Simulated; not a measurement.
**Relaxation of MgZn$_{2}$Sb$_{2}$**

These are results of DFT PBEsol, scalar-relativistic, plane waves, PAW, not measurements. (420 eV cutoff, 12×12×6 k-mesh, Gaussian smearing of 0.10 eV, no spin polarisation)

What was changed in SrZn2Sb2: Sr → Mg on all its sites, cell and atoms relaxed.

Command:

```bash
dft run input.yaml --threads 1 --pin off --max-ram 2560MiB --backend cpu --events-out ev --progress --plain --runs-dir out
```

Input:

```yaml
crystal:
  lattice:
    - [4.2919383542, 0.0, 0.0]
    - [-2.1459691771, 3.7169276462, 0.0]
    - [0.0, 0.0, 7.2026558864]
  atoms:
    - { symbol: Mg, position: [0.0, 0.0, 0.0] }
    - { symbol: Zn, position: [0.3333333333, 0.6666666667, 0.6149409299] }
    - { symbol: Zn, position: [0.6666666667, 0.3333333333, 0.3850590701] }
    - { symbol: Sb, position: [0.3333333333, 0.6666666667, 0.2349210748] }
    - { symbol: Sb, position: [0.6666666667, 0.3333333333, 0.7650789252] }
basis:
  ecutwfc: 420
kpoints:
  mp_grid: { grid: [12, 12, 6] }
hamiltonian:
  xc: pbesol
scf:
  occupations: { method: gaussian, width: 0.1 }
output:
  forces: true
  stress: true
  eigenvalues: true
relax:
  adjacent_minimum: "off"
  f_tol: 0.01
  max_steps: 60
  cell: { stress_tol: 0.1 }
```

F is the free energy. Steps run on the plane waves of an earlier cell, but the last one, and at times one on the way, on a freshly chosen basis, so a repeated geometry can differ a little in energy.

Steps:

```tsv
step	F − F(1) (eV)	largest force component (eV/Å)	V (Å³/atom)	P (GPa)
1	0.0000	0.050	22.981	-0.11
2	-0.0009	0.030	22.955	0.04
3	-0.0011	0.008	22.958	0.00
4	-0.0010	0.008	22.958	0.00
```

Relaxed structure:

```xyz
5
Lattice="4.2989 0.0000 0.0000 -2.1494 3.7229 0.0000 0.0000 0.0000 7.1724" Properties=species:S:1:pos:R:3 pbc="T T T"
Mg    0.0000    0.0000    0.0000
Zn    0.0000    2.4820    4.4229
Zn    2.1494    1.2410    2.7495
Sb    0.0000    2.4820    1.6895
Sb    2.1494    1.2410    5.4829
```

Symmetry: P-3m1, No. 164, trigonal system. The conventional cell has a = 4.299 Å, b = 4.299 Å, c = 7.172 Å, α = 90.00°, β = 90.00°, γ = 120.00°. Mg (site symmetry -3m) has 6 Sb at 3.00 Å as nearest neighbours. Zn (site symmetry 3m) is surrounded by 4 Sb at 2.70 to 2.73 Å and 3 Zn at 2.99 Å. Sb (site symmetry 3m) has 4 Zn at 2.70 to 2.73 Å and 3 Mg at 3.00 Å as nearest neighbours.

The run converged. Time: 88 s on 1 thread of Arm Neoverse V2 (shared host), peak memory 0.61 GiB.